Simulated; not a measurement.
TiS$_{2}$ (CdI2 type), relaxed with LDA (plane waves, PAW): a = b = 3.315 Å, c = 5.447 Å, α = β = 90.00°, γ = 120.00°.

| Property | Value |
|---|---|
| ΔH_f (eV/atom) | -1.39 |
| B₀ by P(V) fit (GPa) | 42.2 |

Task: The same phase is relaxed and computed with PBE+D3(BJ) in the same code. What are the cell and these values now?

Result: a = 3.3602 Å, b = 3.3602 Å, c = 5.5241 Å, α = 90.00°, β = 90.00°, γ = 120.00°.

* **ΔH_f (eV/atom)**: -1.34
* **B₀ by P(V) fit (GPa)**: 38.2

LDA ran without a dispersion correction: it still binds the layers of TiS2, but through its general overbinding, not through a description of dispersion. All cells were relaxed under the symmetry of their starts (and spin orders); stability against distortions was not tested throughout. Named crystals with no word on spin ran without spin polarisation.

Potentials: the earlier of the program's two PAW sets. The files were generated under PBE; for other functionals the program regenerates the frozen cores, and for LDA and PBEsol the local potential too.

The program is a plane-wave DFT code.

Formation energies count from the lowest solids of the elements computed at the same level, not from gases.
